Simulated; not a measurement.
PbS:
```xyz
2
Lattice="0.0000 2.9875 2.9875 2.9875 0.0000 2.9875 2.9875 2.9875 0.0000" Properties=species:S:1:pos:R:3 pbc="T T T"
Pb     0.0000     0.0000     0.0000
S      2.9875     2.9875     2.9875
```

Relaxed with r²SCAN.

**Question.** Decompose the optical modes at the zone centre into irreducible representations, and say which are infrared and Raman allowed.

**Answer.** Point group m-3m: Γ_opt = T1u. Infrared: T1u. Raman: none.

**Question.** Assign frequencies (DFPT, r²SCAN (plane waves, PAW); without the LO–TO term).

**Answer.** T1u 39 cm⁻¹.

Space group Fm-3m (rock salt). The r²SCAN relaxation kept the symmetry of its start. Scalar-relativistic: spin–orbit coupling is off unless named, which matters more the heavier the elements.

Potentials: the earlier of the program's two PAW sets. The files were generated under PBE; for other functionals the program regenerates the frozen cores, and for LDA and PBEsol the local potential too.
